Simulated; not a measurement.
This cell of TaC (rock salt) is off equilibrium:

```
TaC
1.0
    0.00000     4.46231     4.46231
    2.23115     0.00000     2.23115
    2.23115     2.23115     0.00000
C Ta
2 2
Direct
  0.00000   0.94948   0.03263
  0.50000   0.05052   0.96737
  0.25000   0.50000   0.50000
  0.75000   0.50000   0.50000
```

The numbers are results of r2SCAN (plane waves to 500 eV, PAW, scalar-relativistic), not measurements. k mesh 9×18×18 (Γ-centred), Fermi-Dirac smearing 0.05 eV. Stress and pressure are positive under compression. With partly filled bands, energies and forces of such displacements shift with the k mesh and the smearing. Spin-orbit coupling is left out, though Ta is heavy. TaC is run without spin polarisation. TaC was relaxed with its symmetry unable to fall.

**Question.** What forces act on the atoms (eV/Å, Cartesian)?

**Answer.** 
| atom | Fx | Fy | Fz |
|---|---|---|---|
| C1 | 0.653 | -1.210 | 1.929 |
| C2 | -0.653 | 1.210 | -1.929 |
| Ta3 | 0.000 | 0.000 | 0.000 |
| Ta4 | 0.000 | 0.000 | 0.000 |

**Question.** What is the stress tensor (GPa)?

**Answer.** 
```
    1.3     -0.2     -0.8
   -0.2      2.6      1.1
   -0.8      1.1      5.1
```
The pressure, a third of the trace, is 3.0 GPa.

(A displaced cell: forces are minus the slopes of the energy, force constants its curvatures, and phonons follow from these.)
